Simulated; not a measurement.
### Question
La$_{2}$SeO$_{2}$ in space group P-3m1 (No. 164; La on 2d, O on 2d, Se on 1a) is relaxed with the unnamed program at the PBE level (PAW). What lattice parameters of the conventional cell result?

### Answer
a = 4.101 Å, c = 7.186 Å.

### Question
Give the free coordinates with the occupied sites.

### Answer
In one choice of origin and axes:

```json
[
 {"atom": "La", "site": "2d", "symmetry": "3m.", "x": "0.3333", "y": "0.6667", "z": "0.2885"},
 {"atom": "O", "site": "2d", "symmetry": "3m.", "x": "0.6667", "y": "0.3333", "z": "0.3761"},
 {"atom": "Se", "site": "1a", "symmetry": "-3m.", "x": "0.0000", "y": "0.0000", "z": "0.0000"}
]
```

### Question
Is it a metal or does it have a gap at this level?

### Answer
A gap of 2.41 eV, indirect.

The workflow started from an entry of the Crystallography Open Database (COD). Its standing as an ambient phase is unchecked. The PBE relaxation kept the symmetry of its start; its stability against distortions is not shown here. Scalar-relativistic: spin–orbit coupling is off unless named, which matters more the heavier the elements.

Potentials: the later of the program's two PAW sets.
